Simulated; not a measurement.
# TeBr₂: what symmetry allows forces and stress to be

```
CELL_PARAMETERS angstrom
8.57186 -0.34481 -0.14637
-0.34481 8.57186 0.14637
-0.06681 0.06681 3.74007
ATOMIC_POSITIONS crystal
Te 0.99230 0.00770 0.01162
Te 0.50676 0.49324 0.50879
Br 0.34395 0.33437 0.98945
Br 0.66563 0.65605 0.98945
Br 0.15080 0.84920 0.51034
Br 0.84057 0.15943 0.49037
```

The calculation used DFT PBEsol, scalar-relativistic, plane waves, PAW.

Cutoff 420 eV; k points 4×4×10 on the computed 6-atom cell (Γ-centred); Gaussian smearing, width 0.05 eV; no spin polarisation.

This distorted cell has space group Cm, with 2 operations.

**Question.** Without a calculation: in which directions can each atom feel a force?

**Answer.** A force must be left unchanged by every operation that keeps its atom in place, so it lies in the space that those operations leave fixed. Atoms that the group maps onto each other feel forces of one size.
```json
{"atom": "Te1", "site symmetry": "m", "operations at the site": "2", "equivalent to atom": "1", "allowed force (Cartesian)": "in the plane normal to (0.71, 0.71, 0.00)"}
{"atom": "Te2", "site symmetry": "m", "operations at the site": "2", "equivalent to atom": "2", "allowed force (Cartesian)": "in the plane normal to (0.71, 0.71, 0.00)"}
{"atom": "Br3", "site symmetry": "1", "operations at the site": "1", "equivalent to atom": "3", "allowed force (Cartesian)": "any direction"}
{"atom": "Br4", "site symmetry": "1", "operations at the site": "1", "equivalent to atom": "3", "allowed force (Cartesian)": "any direction"}
{"atom": "Br5", "site symmetry": "m", "operations at the site": "2", "equivalent to atom": "5", "allowed force (Cartesian)": "in the plane normal to (0.71, 0.71, 0.00)"}
{"atom": "Br6", "site symmetry": "m", "operations at the site": "2", "equivalent to atom": "6", "allowed force (Cartesian)": "in the plane normal to (0.71, 0.71, 0.00)"}
```

That leaves 11 independent force components of 18, tied by 2 conditions that the forces sum to zero, so 9 remain. A relaxation in this cell that keeps the symmetry moves the atoms in these directions alone.

**Question.** And the stress tensor?

**Answer.** It must be invariant under the point group, which leaves 4 independent components: xx = yy. Further linear relations between components hold in this frame.

**Question.** Do the computed values obey this?

**Answer.** Yes. Forces (eV/Å):
```
Te1  0.388 -0.388 -0.057
Te2  0.001 -0.001 -0.323
Br3 -1.018 -1.025  0.159
Br4  1.025  1.018  0.159
Br5  0.249 -0.249  0.408
Br6 -0.645  0.645 -0.344
```

Stress (GPa, compression positive, xx yy zz yz xz xy): 2.10 2.10 4.57 -0.51 0.51 0.98. The program imposes the same operations on density, forces and stress, so this confirms the analysis and is no independent test of the calculation.

 The cell holds chains, and where no dispersion correction was added their binding is poorly described.

The PBEsol single point behind this (6 atoms in its input) took 26 s of wall time on one thread (processor not recorded). The program was a development build.
